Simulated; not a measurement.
Two inputs for InAs with Sb replacing In

Cell: a supercell of InAs (zinc blende type, F-43m) built from an entry of the Crystallography Open Database (COD) (the entry's cell lengths or inner coordinates differ somewhat from later room-temperature determinations), with all atoms left at the host's positions.

```cif
data_In26SbAs27
_symmetry_space_group_name_H-M 'F-43m'
_symmetry_Int_Tables_number 216
_cell_length_a 18.1080
_cell_length_b 18.1080
_cell_length_c 18.1080
_cell_angle_alpha 90.000
_cell_angle_beta 90.000
_cell_angle_gamma 90.000
loop_
_atom_site_label
_atom_site_type_symbol
_atom_site_symmetry_multiplicity
_atom_site_Wyckoff_symbol
_atom_site_fract_x
_atom_site_fract_y
_atom_site_fract_z
Sb Sb 4 a 0.0000 0.0000 0.0000
In2 In 48 h 0.1667 0.0000 0.1667
In5 In 16 e 0.3333 0.8333 0.1667
In9 In 16 e 0.6667 0.6667 0.3333
In15 In 24 f 0.5000 0.6667 0.5000
As28 As 16 e 0.0833 0.9167 0.0833
As29 As 24 g 0.2500 0.9167 0.2500
As33 As 48 h 0.5833 0.7500 0.4167
As41 As 16 e 0.4167 0.5833 0.4167
As54 As 4 c 0.7500 0.2500 0.7500
```

One atom of each set is listed; the run and its k-mesh use a cell of 54 atoms with edges of 12.80, 12.80, 12.80 Å.

Reference run. All values are calculated (DFT, PBE, plane waves and PAW, scalar-relativistic, 420 eV cutoff, Γ-centred 2×2×2 k-points, Fermi–Dirac smearing 0.01 eV), not measured.

Question: The input is changed as follows: `magnetization`: not typed → {spin_polarized: true, initial_magnetization: 7}; `scf.max_iter`: not typed → 50. What happens to V_zz (10²¹ V/m²) and η?

Answer: 

```tsv
site	V_zz reference	η reference	V_zz changed	η changed
Sb	0.00	–	0.00	–
In2	2.45	0.07	2.40	0.10
In5	-0.37	0.00	-0.36	0.00
In9	-0.33	0.00	-0.32	0.00
In15	0.17	0.75	0.17	0.75
As28	11.57	0.00	11.05	0.00
As29	2.31	0.13	2.20	0.13
As33	-0.47	0.50	-0.46	0.50
As41	-0.086	0.00	-0.087	0.00
```

The largest change of V_zz is on As28, from 11.57 to 11.05. In per cent, |V_zz| changes by -2 on In, -4 on As (all sites that start above 2). Other sites without a gradient aren't listed. The absolute magnetisation of the cell goes from 0.0 to 0.4 μB. SCF iterations: 16 and 15. New warnings: seeded moment not kept.

On the reference run: The run isn't spin-polarised, and a state with spin may lie lower. The defect repeats with the cell of 54 atoms, so it feels its images: sites between two images don't show the values beside a lone defect, and zeros or small values of η there can come from the images' arrangement. The defect cell has no gap above 0.1 eV on its mesh, so the values can hang on the smearing and the k-mesh. Without spin–orbit coupling (the program notes it for In and Sb) the gradients can shift by some per cent, and by up to a factor of two, as the program warns. The neighbours have not yet relaxed around the defect (largest force 0.52 eV/Å), so a real crystal will differ.

Timing: of two timed runs behind this (inputs of 54 atoms), the shorter took 2.1 min of wall time and the longer 4.5 min, on 4 threads of Arm Neoverse V1. Launch command: `dft run input.yaml --threads 4 --pin off --max-ram 8192MiB --backend cpu --events-out ev --progress --plain --runs-dir out`. The machines were shared, so the times are rough. The program was a development build.
